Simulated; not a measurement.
Starting cell, WSi2 (MoSi2 type, space group I4/mmm):

```
CELL_PARAMETERS angstrom
     -1.61458     1.61458     3.93362
      1.61458    -1.61458     3.93362
      1.61458     1.61458    -3.93362
ATOMIC_POSITIONS crystal
  W  0.00000 0.00000 0.00000
  Si 0.33458 0.33458 0.00000
  Si 0.66542 0.66542 0.00000
```

In each cell atom 1 (W, nearest neighbour Si at 2.628 Å; its periodic images, 3.23 Å or more away, move with it) moves by s·(0.707, 0.707, 0.000) (along Cartesian [110]), the rest being held.

Method: PBE (plane waves to 420 eV, PAW, scalar-relativistic). k mesh 16×16×16 (Γ-centred), Fermi-Dirac smearing 0.05 eV. The energy includes the smearing's −TS. Left out: 2 of 11 points, with atoms too close for the PAW data. With partly filled bands, energies and forces of such displacements shift with the k mesh and the smearing. Spin-orbit coupling is left out, though W is heavy. WSi2 is run without spin polarisation. WSi2 was relaxed with its symmetry unable to fall. The zero of ΔE is the undisplaced structure.

Successive frames, forces in eV/Å:

```json
[
 {"frame": "s = 0.000 Å", "ΔE (eV/cell)": "0.000", "F on W1": "(0.000, 0.000, 0.000)", "F on Si2": "(0.000, 0.000, -0.008)", "F on Si3": "(0.000, 0.000, 0.008)"},
 {"frame": "s = 0.158 Å", "ΔE (eV/cell)": "0.130", "F on W1": "(-1.207, -1.207, 0.000)", "F on Si2": "(0.604, 0.604, -0.166)", "F on Si3": "(0.604, 0.604, 0.166)"},
 {"frame": "s = 0.316 Å", "ΔE (eV/cell)": "0.574", "F on W1": "(-2.878, -2.878, 0.000)", "F on Si2": "(1.439, 1.439, -0.695)", "F on Si3": "(1.439, 1.439, 0.695)"}
]
```

Q: What are the energy and the forces in the next frame, s = 0.474 Å?

A: ΔE (eV/cell) = 1.480.

| atom | Fx | Fy | Fz |
|---|---|---|---|
| W1 | -5.398 | -5.398 | 0.000 |
| Si2 | 2.699 | 2.699 | -1.778 |
| Si3 | 2.699 | 2.699 | 1.778 |

(For displaced atoms, the force is minus the slope of the energy, and its curvature is a force constant, which sets phonon frequencies.)
